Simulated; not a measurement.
With r²SCAN (plane waves, PAW), Zr₂Si in the tetragonal phase (I4/mcm; Zr on 8h, Si on 4a) relaxes to a = 6.631 Å, c = 5.295 Å. Against the elements it lies at -0.84 eV/atom, with no fitted shifts.

Electronic character: metallic (no gap).

An equation-of-state fit gives a bulk modulus of 1310 kbar. Bader charges are Zr +0.83, Si -1.66 e.

The first step of the workflow began from a Materials Project structure, measured or hypothetical; the Crystallography Open Database files this formula in space group No. 140, but the cells were not matched. Its standing as an ambient phase is unchecked. The r²SCAN relaxation kept the symmetry of its start; whether a distortion lowers the energy is not shown. No spin polarisation was allowed. The references are the lowest solids computed at this level, not always the standard phases. Scalar-relativistic: spin–orbit coupling is off unless named, which matters more the heavier the elements.

Potentials: the later of the program's two PAW sets.
